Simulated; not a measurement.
**Is this Ta3TiSi8 stable against decomposition?**

All numbers below come from DFT PBE, scalar-relativistic, plane waves, PAW. Settings: cutoff 420 eV, Γ-centred meshes spaced at most about 0.3 Å⁻¹, and about 0.25 Å⁻¹ or finer for metals (2π included), Gaussian smearing. No spin polarisation.

Formation energies are uncorrected and refer to the elements' standard structures at the same level.

All energies are static (0 K, no zero-point motion). The k mesh leaves some 4 meV/atom of noise in the energy of each metallic cell. These runs have no spin–orbit coupling, which can matter for Ta.

The competitors are the elements and 12 reference phases of this chemical system (from databases or known types, among them Ta2Si, Ta3Si, Ta5Si3, TaSi2, TaTi, TaTi3, Ti3Si, Ti5Si), relaxed at the same level; other known phases may be missing.

The candidate was reached from: Ti/Ta ordered on a cell of TiSi2.

```cif
data_structure
_symmetry_space_group_name_H-M 'P1'
_symmetry_Int_Tables_number 1
_cell_length_a 4.8337
_cell_length_b 4.9608
_cell_length_c 7.7096
_cell_angle_alpha 78.983
_cell_angle_beta 80.609
_cell_angle_gamma 76.067
_cell_volume 174.78
loop_
_atom_site_label
_atom_site_type_symbol
_atom_site_symmetry_multiplicity
_atom_site_Wyckoff_symbol
_atom_site_fract_x
_atom_site_fract_y
_atom_site_fract_z
_atom_site_occupancy
Ti1 Ti 1 a 0.75085 0.75049 0.25043 1
Ta1 Ta 1 a 0.87377 0.87548 0.62518 1
Ta2 Ta 1 a 0.37590 0.37466 0.12475 1
Ta3 Ta 1 a 0.24904 0.24954 0.74943 1
Si1 Si 1 a 0.39827 0.69966 0.79923 1
Si2 Si 1 a 0.88487 0.20582 0.29506 1
Si3 Si 1 a 0.85624 0.54876 0.95566 1
Si4 Si 1 a 0.36143 0.04524 0.45011 1
Si5 Si 1 a 0.72989 0.42560 0.57348 1
Si6 Si 1 a 0.22691 0.92248 0.07870 1
Si7 Si 1 a 0.77161 0.07330 0.92639 1
Si8 Si 1 a 0.27121 0.57897 0.42157 1
```

**Question.** Is it stable, and against what?

**Answer.** Not stable. Its formation energy is -0.485 eV/atom. The lowest competing mixture at this composition is this:

```json
{"phase": "TaSi2", "space group": "P6_422 (No. 181)", "source": "COD", "share of atoms": "0.7500", "ΔE_f (eV/atom)": "-0.479"}
{"phase": "TiSi2", "space group": "Cmcm (No. 63)", "source": "Materials Project", "share of atoms": "0.2500", "ΔE_f (eV/atom)": "-0.566"}
```

The mixture lies at -0.501 eV/atom, and the candidate lies 16 meV/atom above it. The candidate matches no cell in the subsets of the Crystallography Open Database and the Materials Project at hand. Such a margin is small enough for a metastable phase. Checks: no imaginary mode at Γ (other wave vectors untested). It holds Si–Si bonds in all directions (shortest 2.51 Å).
